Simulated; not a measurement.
An input:

Input:
```yaml
crystal:
  lattice:
    - [3.5277425824, 0.0, 0.0]
    - [0.0, 3.5277425824, 0.0]
    - [0.0, 0.0, 9.3021017657]
  atoms:
    - { symbol: Hf, position: [0.0, 0.5, 0.7710200388] }
    - { symbol: Hf, position: [0.5, 0.0, 0.2289799612] }
    - { symbol: Si, position: [0.0, 0.0, 0.0] }
    - { symbol: Si, position: [0.5, 0.5, 0.0] }
    - { symbol: Se, position: [0.5, 0.0, 0.6481039648] }
    - { symbol: Se, position: [0.0, 0.5, 0.3518960352] }
kpoints:
  mp_grid: { grid: [12, 12, 5] }
hamiltonian:
  xc: r2scan
  pseudopotentials: { paw: { folder: ./paw }, kind: paw }
scf:
  occupations: { method: gaussian, width: 0.05 }
relax:
  f_tol: 0.01
  max_steps: 60
  cell: { stress_tol: 0.015 }
output: { eigenvalues: true }
```

**Question.** How many symmetry operations and irreducible k-points will the run report?

**Answer.** 16 operations, 84 of 720 k-points.

**Question.** With a cutoff of 500 eV, how many plane waves at Γ?

**Answer.** 2993.

It took about 5 core-minutes (a rough figure) on shared server cores.

Space group P4/nmm. The workflow started from a Materials Project entry (that database holds measured and hypothetical structures alike); the Crystallography Open Database files this formula in space group No. 129, but the cells were not matched. Its standing as an ambient phase is unchecked. The cell was relaxed with r²SCAN under the symmetry of its start; whether a distortion lowers the energy is not shown. The run is not spin-polarised. Spin–orbit coupling is left out wherever it is not named.

Potentials: the earlier of the program's two PAW sets. The files were generated under PBE; for other functionals the program regenerates the frozen cores, and for LDA and PBEsol the local potential too.

The program is a plane-wave DFT code.
